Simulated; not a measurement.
MgF₂:
```xyz
6
Lattice="4.5570 0.0000 0.0000 0.0000 4.5570 0.0000 0.0000 0.0000 3.0137" Properties=species:S:1:pos:R:3 pbc="T T T"
Mg     2.2785     2.2785     1.5069
Mg     0.0000     0.0000     0.0000
F      3.1762     3.1762     0.0000
F      1.3808     1.3808     0.0000
F      3.6593     0.8977     1.5069
F      0.8977     3.6593     1.5069
```

x, y and z are the axes in which the lattice vectors are written.

Question: Give the high-frequency dielectric tensor and the Born effective charge tensors of the independent atoms from DFPT, LDA (plane waves, PAW).

Answer: 
ε∞:
```
2.05  0.00  0.00
0.00  2.05  0.00
0.00  0.00  2.08
```
Z* of atom 1 (Mg), rows: field, columns: displacement, in e:
```
 1.96  -0.04   0.00
-0.04   1.96   0.00
 0.00   0.00   2.06
```
Z* of atom 3 (F), rows: field, columns: displacement, in e:
```
-0.98  -0.20   0.00
-0.20  -0.98   0.00
 0.00   0.00  -1.03
```

Space group P4_2/mnm (rutile). The cell was relaxed with LDA under the symmetry of its start.

Potentials: the earlier of the program's two PAW sets. The files were generated under PBE; for other functionals the program regenerates the frozen cores, and for LDA and PBEsol the local potential too.
